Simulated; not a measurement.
HfSiO4:
```
CELL_PARAMETERS angstrom
     -3.29168     3.29168     2.98348
      3.29168    -3.29168     2.98348
      3.29168     3.29168    -2.98348
ATOMIC_POSITIONS crystal
  Hf 0.00000 0.00000 0.00000
  Hf 0.75000 0.25000 0.50000
  Si 0.25000 0.75000 0.50000
  Si 0.50000 0.50000 0.00000
  O  0.13331 0.31810 0.81522
  O  0.06810 0.75288 0.68478
  O  0.50288 0.31810 0.18478
  O  0.06810 0.38331 0.31522
  O  0.61669 0.93190 0.68478
  O  0.68190 0.86669 0.18478
  O  0.24712 0.93190 0.31522
  O  0.68190 0.49712 0.81522
```

Relaxed with plane-wave PAW PBEsol. Indices refer to the conventional cell of I4_1/amd, a = b = 6.583 Å, c = 5.967 Å, α = β = γ = 90.00°.

Task: Simulate the powder diffraction pattern (Cu Kα, λ = 1.54184 Å; lines above 1 %) up to 2θ = 90°.

Result: Simulated powder pattern, Cu Kα, λ = 1.54184 Å (kinematic, ideal powder, no thermal factors, no anomalous dispersion; the 30 strongest lines at most, above 1 %, up to 2θ = 90°):

```
2θ (°)  d (Å)  I/Imax (%)          hkl
------  -----  ----------  -----------
20.08   4.421          90        (101)
27.09   3.292         100        (200)
33.95   2.640          34        (211)
35.75   2.512          74        (112)
38.68   2.328          22        (220)
40.82   2.211         2.3        (202)
43.96   2.060          24        (301)
47.77   1.904          18        (103)
52.40   1.746          22        (321)
53.69   1.707          61        (312)
55.78   1.648          11        (213)
55.86   1.646          16        (400)
59.97   1.542         8.9        (411)
62.23   1.492         4.2        (004)
63.08   1.474         5.7        (303)
63.16   1.472          14        (420)
68.11   1.377          18        (332)
69.14   1.359          13        (204)
69.94   1.345         4.1        (323)
73.68   1.286          11  (431)+(501)
75.73   1.256          11        (224)
76.51   1.245         5.8        (413)
80.14   1.198         3.0        (521)
81.18   1.185          14        (512)
82.07   1.174         1.4        (105)
82.97   1.164         4.0        (440)
88.38   1.106         4.9        (215)
88.45   1.105         7.0        (404)
89.20   1.098         6.2  (433)+(503)
89.27   1.097         5.0        (600)
```

The cell was relaxed with PBEsol under the symmetry of its start. The run is not spin-polarised. Scalar-relativistic: spin–orbit coupling is off unless named, which matters more the heavier the elements.

Potentials: the earlier of the program's two PAW sets. The files were generated under PBE; for other functionals the program regenerates the frozen cores, and for LDA and PBEsol the local potential too.
